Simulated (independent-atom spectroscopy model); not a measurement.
**X-ray reflectivity of AlAs / SiC / Ir / CaF₂ / GaN**

Simulated: specular X-ray reflectivity by Parratt recursion with Névot-Croce roughness and Henke factors; no beam divergence or background; θ is the grazing angle of incidence, not 2θ. Photon energy 8047.8 eV; layers from the top.

```csv
layer,density (g/cm³),thickness (nm),roughness of its top (nm)
AlAs,3.59,33.7,0.44
SiC,3.08,5.56,0.1
Ir,20.96,3.45,0.76
CaF₂,3.14,36.3,0.16
GaN,6.15,substrate,0.27
```

(θ (°), log₁₀ R): (0.060, -0.01), (0.070, -0.01), (0.080, -0.01), (0.090, -0.01), (0.100, -0.01), (0.110, -0.01), (0.120, -0.01), (0.130, -0.01), (0.140, -0.02), (0.150, -0.02), (0.160, -0.02), (0.170, -0.02), (0.180, -0.02), (0.190, -0.03), (0.200, -0.03), (0.210, -0.03), (0.220, -0.04), (0.230, -0.05), (0.240, -0.06), (0.250, -0.08), (0.260, -0.13), (0.270, -0.36), (0.280, -1.44), (0.290, -0.27), (0.300, -0.19), (0.310, -0.29), (0.320, -0.43), (0.330, -0.49), (0.340, -0.40), (0.350, -0.29), (0.360, -0.28), (0.370, -0.32), (0.380, -0.38), (0.390, -0.44), (0.400, -0.50), (0.410, -0.50), (0.420, -0.44), (0.430, -0.39), (0.440, -0.38), (0.450, -0.41)

The reflectivity stays below one half from 0.37° on. Away from its ends the grid shows 3 minima deeper than 0.02 in log₁₀ R, and log₁₀ R is -0.4 at 0.45°.
